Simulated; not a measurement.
Starting cell, HgF2 (fluorite):

```yaml
crystal:
  lattice:
    - [0.00000, 2.72655, 2.72655]
    - [2.72655, 0.00000, 2.72655]
    - [2.72655, 2.72655, 0.00000]
  atoms:
    - { symbol: Hg, position: [0.00000, 0.00000, 0.00000] }
    - { symbol: F, position: [0.75000, 0.75000, 0.75000] }
    - { symbol: F, position: [0.25000, 0.25000, 0.25000] }
```

The atoms are displaced by Q × the pattern below (from a DFPT mode at Γ, largest move 1; Q in Å), at fixed cell. It is one choice among 3 degenerate patterns.

```
atom      x      y       z
----  -----  -----  ------
Hg1   0.000  0.000  -0.189
F2    0.000  0.000   1.000
F3    0.000  0.000   1.000
```

The numbers are results of LDA (plane waves to 420 eV, PAW, scalar-relativistic), not measurements. k mesh 10×10×10 (Γ-centred), Fermi-Dirac smearing 0.05 eV. E stands for the smeared free energy. HgF2 was relaxed with its symmetry unable to fall. Spin-orbit coupling is left out, though Hg is heavy. The zero of ΔE is the undisplaced structure.

```tsv
Q (Å)	ΔE (meV/cell)
-0.180	114.6
-0.150	79.6
-0.120	51.0
-0.090	28.7
-0.060	withheld
-0.030	3.2
0.000	0.0
0.030	3.2
0.060	withheld
0.090	28.7
0.120	51.0
0.150	79.6
0.180	114.6
```

Question: Fit an even polynomial form (powers 2, 4) to the given rows and predict ΔE at Q = -0.060.

Answer: Least squares on the 11 given rows: ΔE = (3544)·Q² + (-218.8)·Q⁴, in meV/cell with Q in Å; root-mean-square residual 0.01 meV/cell. At -0.060 the fit gives 12.8 meV/cell; the calculation gives 12.7 meV/cell, so the interpolation is off by 0.1 (+0.8 %). The quadratic term alone would give 12.8 meV/cell.

(For displaced atoms, the force is minus the slope of the energy, and its curvature is a force constant, which sets phonon frequencies.)
